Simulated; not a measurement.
TiAs4Ge2:
```xyz
7
Lattice="3.7923 0.0000 0.0000 -1.8961 3.2842 0.0000 0.0000 0.0000 46.0000" Properties=species:S:1:pos:R:3 pbc="T T F"
As     0.0000     2.1895    18.0258
Ge     1.8961     1.0947    19.1619
As     1.8961     1.0947    21.5916
Ti     0.0000     0.0000    23.0000
As     0.0000     2.1895    24.4084
Ge     0.0000     2.1895    26.8381
As     1.8961     1.0947    27.9742
```
The layer is periodic in x and y and isolated along z.

Relaxed with PBE.

Question: Tabulate the total density of states from the unnamed program at the PBE level (PAW).

Answer: States/eV per cell of 7 atoms, means over 0.25 eV bins, energy of the bin centre from the Fermi level.

```tsv
E (eV)	total
-7.85	1.78
-7.60	1.43
-7.35	1.28
-7.10	1.28
-6.85	2.62
-6.60	0.50
-6.35	0.54
-6.10	0.69
-5.85	0.72
-5.60	0.00
-5.35	0.00
-5.10	0.00
-4.85	0.02
-4.60	3.20
-4.35	2.76
-4.10	5.91
-3.85	4.29
-3.60	2.87
-3.35	4.83
-3.10	4.64
-2.85	4.48
-2.60	5.78
-2.35	4.87
-2.10	6.00
-1.85	5.16
-1.60	9.34
-1.35	5.89
-1.10	3.67
-0.85	2.29
-0.60	1.81
-0.35	0.88
-0.10	1.54
0.15	2.40
0.40	4.79
0.65	0.60
0.90	3.47
1.15	7.77
1.40	7.34
1.65	3.39
1.90	6.35
2.15	4.96
2.40	4.04
2.65	4.58
2.90	4.73
3.15	5.14
3.40	4.94
3.65	2.69
3.90	4.77
4.15	3.27
4.40	3.85
```

Space group P-3m1 (MA2Z4 (octahedral core, outer Z over the far inner Z)-type). The layer was typed in or built on a layer type; whether it exists free-standing was not checked. The PBE relaxation kept the symmetry of its start; whether a distortion lowers the energy is not shown. No spin polarisation was allowed. Scalar-relativistic: spin–orbit coupling is off unless named, which matters more the heavier the elements.

Potentials: the later of the program's two PAW sets.
